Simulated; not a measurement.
Input:

Input:
```yaml
crystal:
  lattice:
    - [2.962831753, 0.0, 0.0]
    - [0.0, 2.962831753, 0.0]
    - [0.0, 0.0, 2.962831753]
  atoms:
    - { symbol: Zn, position: [0.5, 0.5, 0.5] }
    - { symbol: Cu, position: [0.0, 0.0, 0.0] }
kpoints:
  mp_grid: { grid: [14, 14, 14] }
basis: { xc_grid: 2 }
hamiltonian:
  xc: pbe
  pseudopotentials: { kind: paw }
scf:
  occupations: { method: gaussian, width: 0.1 }
relax:
  f_tol: 0.01
  max_steps: 60
  cell: { stress_tol: 0.015 }
output: { eigenvalues: true }
```

Output (shortened):

```
Pseudopotential: Zn, paw, valence charge 12
Pseudopotential: Cu, paw, valence charge 19
Functional definition: PBE
Crystal: 2 atoms, lattice volume = 26.009 Å³
Basis set: ecut = 420 eV, 485 PW (Γ), exchange–correlation on 40×40×40 points (8 copies of the dense FFT grid, shifted against one another)
Bands: 20, of which v1, the nominal top of the filled ones, is band 16 counted from 1 (15 counted from 0)
Symmetry: 48 space group operations
Space group: Pm-3m (ITA 221), of the structure as read, at distance tolerance 3.0e-5 Å
k-points: 120 of 2744
SCF iter   1: F=—  HF=-9944.388719 eV  |F-HF|=—  |Δ(HF+E_count)|=         —  Δρ=2.02e-3  dr2=6.07e-4  ethr=1.77e-3  ⟨swp⟩=5.3  Hψ=10213  notcnv=0
preconditioner: auto → none
SCF iter   2: F=—  HF=-9944.389296 eV  |F-HF|=—  |Δ(HF+E_count)|=   5.77e-4  Δρ=8.20e-4  dr2=9.76e-5  ethr=1.96e-6  ⟨swp⟩=2.2  Hψ=5164  notcnv=0
SCF iter   3: F=—  HF=-9944.389299 eV  |F-HF|=—  |Δ(HF+E_count)|=   3.08e-6  Δρ=3.75e-4  dr2=2.42e-5  ethr=3.15e-7  ⟨swp⟩=1.6  Hψ=3087  notcnv=0
SCF iter   4: F=—  HF=-9944.389296 eV  |F-HF|=—  |Δ(HF+E_count)|=   2.87e-6  Δρ=9.04e-5  dr2=1.18e-6  ethr=7.79e-8  ⟨swp⟩=2.2  Hψ=3353  notcnv=0
SCF iter   5: F=—  HF=-9944.389296 eV  |F-HF|=—  |Δ(HF+E_count)|=   4.12e-7  Δρ=2.00e-5  dr2=1.47e-7  ethr=3.81e-9  ⟨swp⟩=2.2  Hψ=3432  notcnv=0
SCF iter   6: F=-9944.389296 eV  HF=-9944.389296 eV  |F-HF|=3.05e-8  |Δ(HF+E_count)|=   7.87e-8  Δρ=1.05e-5  dr2=4.27e-8  ethr=3.23e-10  ⟨swp⟩=6.4  Hψ=11179  notcnv=0
SCF 1 converged in 6 iterations: F = -9944.389296 eV  dr2 = 4.27e-8
relax step   1: F+E_penalty+E_count = -9944.38929596 eV  Δ(F+E_penalty+E_count) = +0.000e0 eV  max|allowed force component| = 0.0 eV/Å  Δτ_max = 0.0000 Å  P = +0.062 GPa  Ω = 26.009 Å³  (6 SCF iters, dr2 threshold 1.00e-7 eV, accepted)
Crystal: 2 atoms, lattice volume = 26.017 Å³
iter 1 solved again at ethr=5.53e-9 eV; its pass at ethr=3.10e-3 eV (dr2=1.71e-6 eV) is discarded
SCF iter   1: F=—  HF=-9944.389314 eV  |F-HF|=—  |Δ(HF+E_count)|=         —  Δρ=9.93e-5  dr2=1.78e-6  ethr=5.53e-9  ⟨swp⟩=2.3  Hψ=11789  notcnv=0
preconditioner: auto → none
SCF iter   2: F=—  HF=-9944.389291 eV  |F-HF|=—  |Δ(HF+E_count)|=   2.32e-5  Δρ=1.16e-5  dr2=1.14e-8  ethr=5.53e-9  ⟨swp⟩=2.1  Hψ=3175  notcnv=0
iter 3 did not close the SCF: its close was put off for the readings that it lacked (scf_convergence_deferred on its scf_iter line)
SCF iter   3: F=-9944.389291 eV  HF=-9944.389291 eV  |F-HF|=3.99e-9  |Δ(HF+E_count)|=   1.36e-8  Δρ=5.70e-6  dr2=7.76e-9  ethr=3.68e-11  ⟨swp⟩=2.0  Hψ=4218  notcnv=0
iter 4 did not close the SCF: its close was put off for the readings that it lacked (scf_convergence_deferred on its scf_iter line)
SCF iter   4: F=-9944.389291 eV  HF=-9944.389291 eV  |F-HF|=1.05e-9  |Δ(HF+E_count)|=  8.69e-10  Δρ=2.41e-6  dr2=1.37e-9  ethr=2.50e-11  ⟨swp⟩=2.1  Hψ=3676  notcnv=0
iter 5 did not close the SCF: its close was put off for the readings that it lacked (scf_convergence_deferred on its scf_iter line)
SCF iter   5: F=-9944.389291 eV  HF=-9944.389291 eV  |F-HF|=5.46e-11  |Δ(HF+E_count)|=  1.11e-10  Δρ=6.93e-7  dr2=7.94e-11  ethr=4.41e-12  ⟨swp⟩=2.0  Hψ=3545  notcnv=0
SCF iter   6: F=-9944.389291 eV  HF=-9944.389291 eV  |F-HF|=0.00e0  |Δ(HF+E_count)|=  1.09e-11  Δρ=9.78e-8  dr2=1.48e-12  ethr=1.00e-12  ⟨swp⟩=1.8  Hψ=7226  notcnv=0
SCF 2 converged in 6 iterations: F = -9944.389291 eV  dr2 = 1.48e-12
relax step   2: F+E_penalty+E_count = -9944.38929107 eV  Δ(F+E_penalty+E_count) = +4.882e-6 eV  max|allowed force component| = 0.0 eV/Å  Δτ_max = 0.0000 Å  P = +0.025 GPa  Ω = 26.017 Å³  energy of the carried Pulay correction = -7.185e-6 eV  (6 SCF iters, dr2 …
Crystal: 2 atoms, lattice volume = 26.023 Å³
iter 1 solved again at ethr=2.94e-9 eV; its pass at ethr=3.10e-3 eV (dr2=9.13e-7 eV) is discarded
SCF iter   1: F=—  HF=-9944.389310 eV  |F-HF|=—  |Δ(HF+E_count)|=         —  Δρ=7.06e-5  dr2=9.41e-7  ethr=2.94e-9  ⟨swp⟩=2.3  Hψ=11787  notcnv=0
preconditioner: auto → none
SCF iter   2: F=—  HF=-9944.389287 eV  |F-HF|=—  |Δ(HF+E_count)|=   2.31e-5  Δρ=6.64e-6  dr2=6.16e-9  ethr=2.94e-9  ⟨swp⟩=2.0  Hψ=2963  notcnv=0
SCF iter   3: F=—  HF=-9944.389287 eV  |F-HF|=—  |Δ(HF+E_count)|=   9.06e-9  Δρ=4.20e-6  dr2=4.43e-9  ethr=1.99e-11  ⟨swp⟩=2.0  Hψ=4240  notcnv=0
iter 4 did not close the SCF: its close was put off for the readings that it lacked (scf_convergence_deferred on its scf_iter line)
SCF iter   4: F=-9944.389287 eV  HF=-9944.389287 eV  |F-HF|=2.18e-11  |Δ(HF+E_count)|=  9.55e-10  Δρ=6.08e-7  dr2=2.83e-11  ethr=1.43e-11  ⟨swp⟩=2.2  Hψ=3186  notcnv=0
iter 5 did not close the SCF: its close was put off for the readings that it lacked (scf_convergence_deferred on its scf_iter line)
SCF iter   5: F=-9944.389287 eV  HF=-9944.389287 eV  |F-HF|=1.82e-11  |Δ(HF+E_count)|=  5.82e-11  Δρ=4.09e-7  dr2=2.12e-11  ethr=1.00e-12  ⟨swp⟩=2.0  Hψ=2937  notcnv=0
SCF iter   6: F=-9944.389287 eV  HF=-9944.389287 eV  |F-HF|=5.46e-12  |Δ(HF+E_count)|=    0.00e0  Δρ=3.38e-8  dr2=1.78e-13  ethr=1.00e-12  ⟨swp⟩=2.4  Hψ=7043  notcnv=0
SCF 3 converged in 6 iterations: F = -9944.389287 eV  dr2 = 1.78e-13
relax step   3: F+E_penalty+E_count = -9944.38928667 eV  Δ(F+E_penalty+E_count) = +4.401e-6 eV  max|allowed force component| = 0.0 eV/Å  Δτ_max = 0.0000 Å  P =  0.000 GPa  Ω = 26.023 Å³  energy of the carried Pulay correction = -1.203e-5 eV  (6 SCF iters, dr2 …
Crystal: 2 atoms, lattice volume = 26.023 Å³
iter 1 solved again at ethr=3.41e-8 eV; its pass at ethr=3.10e-3 eV (dr2=1.06e-5 eV) is discarded
SCF iter   1: F=—  HF=-9944.389338 eV  |F-HF|=—  |Δ(HF+E_count)|=         —  Δρ=3.21e-6  dr2=5.68e-10  ethr=3.41e-8  ⟨swp⟩=3.0  Hψ=17497  notcnv=0
preconditioner: auto → none
SCF iter   2: F=—  HF=-9944.389315 eV  |F-HF|=—  |Δ(HF+E_count)|=   2.24e-5  Δρ=2.71e-6  dr2=8.70e-10  ethr=1.83e-12  ⟨swp⟩=3.2  Hψ=5947  notcnv=0
SCF iter   3: F=—  HF=-9944.389315 eV  |F-HF|=—  |Δ(HF+E_count)|=  1.78e-10  Δρ=1.08e-6  dr2=1.98e-10  ethr=1.83e-12  ⟨swp⟩=2.0  Hψ=3728  notcnv=0
iter 4 did not close the SCF: its close was put off for the readings that it lacked (scf_convergence_deferred on its scf_iter line)
SCF iter   4: F=-9944.389315 eV  HF=-9944.389315 eV  |F-HF|=0.00e0  |Δ(HF+E_count)|=  1.06e-10  Δρ=1.24e-7  dr2=1.65e-12  ethr=1.00e-12  ⟨swp⟩=2.0  Hψ=3149  notcnv=0
iter 5 did not close the SCF: its close was put off for the readings that it lacked (scf_convergence_deferred on its scf_iter line)
SCF iter   5: F=-9944.389315 eV  HF=-9944.389315 eV  |F-HF|=5.46e-12  |Δ(HF+E_count)|=  1.82e-12  Δρ=6.17e-8  dr2=3.61e-13  ethr=1.00e-12  ⟨swp⟩=1.0  Hψ=2403  notcnv=0
iter 6 did not close the SCF: its close was put off for the readings that it lacked (scf_convergence_deferred on its scf_iter line)
SCF iter   6: F=-9944.389315 eV  HF=-9944.389315 eV  |F-HF|=0.00e0  |Δ(HF+E_count)|=  1.82e-12  Δρ=1.61e-8  dr2=2.68e-14  ethr=1.00e-12  ⟨swp⟩=1.0  Hψ=2400  notcnv=0
iter 7 did not close the SCF: its close was put off for the readings that it lacked (scf_convergence_deferred on its scf_iter line)
SCF iter   7: F=-9944.389315 eV  HF=-9944.389315 eV  |F-HF|=0.00e0  |Δ(HF+E_count)|=    0.00e0  Δρ=1.56e-9  dr2=4.96e-16  ethr=1.00e-12  ⟨swp⟩=1.0  Hψ=2400  notcnv=0
SCF iter   8: F=-9944.389315 eV  HF=-9944.389315 eV  |F-HF|=0.00e0  |Δ(HF+E_count)|=    0.00e0  Δρ=2.75e-10  dr2=6.11e-18  ethr=1.00e-12  ⟨swp⟩=2.3  Hψ=7236  notcnv=0
SCF 4 converged in 8 iterations: F = -9944.389315 eV  dr2 = 6.11e-18
relax step   4: F+E_penalty+E_count = -9944.38931513 eV  Δ(F+E_penalty+E_count) = -2.845e-5 eV  max|allowed force component| = 0.0 eV/Å  Δτ_max = 0.0000 Å  P = -0.002 GPa  Ω = 26.023 Å³  stress off target by 1.83e-3 GPa  SCF on the basis re-selected at this …
basis re-selected at this cell: Δ(F+E_penalty+E_count) = -2.845e-5 eV, ΔP = -0.002 GPa vs the last step
the relaxation is at rest under the 48 symmetry operations that the run kept from its start: a minimum is not shown …
SCF converged after 8 iterations
Stability not checked: this state was not tested for a lower state beside it, because too few of the mixer's solves of this state at the end of the SCF gave a …
Free energy (F): -9944.389315 eV
Harris-Foulkes:  -9944.389315 eV  (|F-HF|=0.00e0)
Internal energy: -9944.387716 eV  (E = F + TS)
E sigma→0 (E₀):  -9944.388515 eV
Entropy (-TS):   -0.001599 eV (-0.800 meV/atom)
Fermi energy:    14.183180 eV
--- Per-component energies (eV) ---
  E_band       = -326.963226
  E_kinetic    = 431.201516
  E_local      = -5836.807038  (includes V_loc(G=0)·N_el)
  E_nonlocal   = 1001.537885
  E_hartree    = 2545.660613
  E_xc         = -227.444262
  E_vxc        = -168.457864  (∫ρ·V_xc dr)
  E_paw        = -3488.840607  (= ΣΔE_a)
  E_vpaw       = -845.758806  (= ΣTr[D̂ρ^β])
  E_aug_tail   = -0.000145  (compensation charges beyond the density's cutoff)
  E_ewald      = -4369.695676
  E_smearing   = -0.001599  (= −TS)
  E_closure    = 0.000000  (closes the sum)
  Σ components = -9944.389315   (vs F -9944.389315, Δ=0.00e0)
  [band-id]    e_kinetic+e_local+e_nonlocal+2·e_hartree+e_vxc+e_vpaw+e_augmentation_tail = -326.963226   (vs E_band -326.963226, Δ=6.73e-9)
--- Forces (eV/Å), atoms counted from 1 ---
  atom   1  Zn     0.00000000     0.00000000     0.00000000
  atom   2  Cu     0.00000000     0.00000000     0.00000000
  max |Σ_I F_I| component: 0.0 eV/Å
--- Stress (GPa, compression-positive) ---
       -0.001826       0.000000       0.000000
        0.000000      -0.001826       0.000000
        0.000000       0.000000      -0.001826
  P = ⅓ Tr σ = -0.0018 GPa (-0.018 kbar)
--- Band table (eV; the first three rows and the last of 120) ---
  k-point 0: bands = ["-98.7805", "-56.1501", "-56.1501", "-56.1501", "3.9480", "6.4093", "6.4093", "7.0782", "7.0782", "7.0782", "10.6678", "10.6678", "11.5015", "11.5015", "11.5015", "20.2895", "20.2895", "20.2895", "25.2880", "25.2880"]
  k-point 1: bands = ["-98.7805", "-56.1506", "-56.1501", "-56.1501", "4.0393", "6.4195", "6.4285", "7.0702", "7.0702", "7.0821", "10.6627", "10.6762", "11.4709", "11.4709", "11.4980", "19.4149", "20.4282", "20.4282", "25.3359", "25.6933"]
  k-point 2: bands = ["-98.7804", "-56.1519", "-56.1500", "-56.1500", "4.3101", "6.4483", "6.4848", "7.0479", "7.0479", "7.0931", "10.6482", "10.6947", "11.3878", "11.3878", "11.4882", "17.7157", "20.8348", "20.8348", "25.4809", "25.9235"]
  k-point 119: bands = ["-98.7791", "-56.1577", "-56.1577", "-56.1577", "6.5166", "6.5166", "6.5166", "7.3673", "7.3673", "9.9702", "9.9702", "9.9702", "11.7548", "11.7548", "17.8834", "18.4396", "18.4396", "18.4396", "18.6390", "18.6390"]
--- Relaxed structure (3 steps of the walk, 3 accepted, 1 SCFs on fresh bases) ---
  F+E_penalty+E_count = -9944.38931513 eV   max|allowed force component| = 0.0 eV/Å   (the final SCF, on the basis selected at the relaxed cell)
  cell:  # Å, volume = 26.0229 Å³
    - [2.9633667797880263, 0.0, 0.0]
    - [0.0, 2.9633667797880263, 0.0]
    - [0.0, 0.0, 2.9633667797880263]
  atoms:
    - { symbol: Zn, position: [0.5, 0.5, 0.5] }
    - { symbol: Cu, position: [6.612448655681097e-40, 0.0, -6.1583226032846514e-49] }
```

Cost: very roughly 14 core-seconds on shared cores.

The PBE relaxation kept the symmetry of its start. The run is not spin-polarised.

Potentials: the later of the program's two PAW sets.

The program is a plane-wave DFT code.
